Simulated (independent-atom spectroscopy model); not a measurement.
# X-ray reflectivity of Ga₂O₃ / GaN

Simulated: specular X-ray reflectivity by Parratt recursion with Névot-Croce roughness and Henke factors; no beam divergence or background; θ is the grazing angle of incidence, not 2θ. Photon energy 8047.8 eV; layers from the top.

```
layer  density (g/cm³)  thickness (nm)  roughness of its top (nm)
Ga₂O₃             5.14            16.1                       0.68
  GaN             6.15       substrate                       0.86
```

(θ (°), log₁₀ R): (0.100, -0.01), (0.150, -0.01), (0.200, -0.02), (0.250, -0.02), (0.300, -0.05), (0.350, -1.42), (0.400, -1.12), (0.450, -1.55), (0.500, -2.10), (0.550, -2.23), (0.600, -2.23), (0.650, -2.39), (0.700, -2.72), (0.750, -3.03), (0.800, -3.06), (0.850, -3.06), (0.900, -3.19), (0.950, -3.45), (1.000, -3.71), (1.050, -3.77), (1.100, -3.77), (1.150, -3.86), (1.200, -4.06), (1.250, -4.31), (1.300, -4.42), (1.350, -4.43), (1.400, -4.49), (1.450, -4.65), (1.500, -4.87), (1.550, -5.02), (1.600, -5.07), (1.650, -5.11), (1.700, -5.24), (1.750, -5.43), (1.800, -5.61), (1.850, -5.70), (1.900, -5.76), (1.950, -5.86), (2.000, -6.02), (2.050, -6.20)

The reflectivity stays below one half from 0.35° on. Away from its ends the grid shows 1 minimum deeper than 0.02 in log₁₀ R, and log₁₀ R is -6.2 at 2.05°.
